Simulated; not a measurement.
The relaxed structure here is a generated cell of Be: the first start was made by placing the elements on the sites of a structure type, and the end was not matched to a known phase here, so it may be hypothetical. Known forms of Be include space group No. 194.

One stationary structure of Be. Space group Fm-3m (No. 225), fcc (Cu type). Calculation: r2SCAN (plane waves to 500 eV, PAW, scalar-relativistic).

```cif
data_Be
_chemical_formula_sum 'Be1'
_space_group_name_H-M_alt 'P 1'
_space_group_IT_number 1
_cell_length_a 2.23360
_cell_length_b 2.23360
_cell_length_c 2.23360
_cell_angle_alpha 60.000
_cell_angle_beta 60.000
_cell_angle_gamma 60.000
loop_
_space_group_symop_operation_xyz
  'x, y, z'
loop_
_atom_site_label
_atom_site_type_symbol
_atom_site_fract_x
_atom_site_fract_y
_atom_site_fract_z
_atom_site_occupancy
Be1 Be 0.50000 0.50000 0.50000 1
```

```json
{
  "volume_per_atom": "7.88 Å³",
  "band_gap": "no gap (metallic)",
  "Density of states at the Fermi level": "about 0.13 states/eV/atom (0.05 eV Fermi–Dirac broadening, 25×25×25 k-mesh)",
  "shortest_distances": "Be–Be 2.23 Å",
  "k-mesh": "25×25×25"
}
```

No spin polarisation in the result.

The run could not lose the symmetry of its start; a randomly shaken copy of 2 atoms returns to this structure.
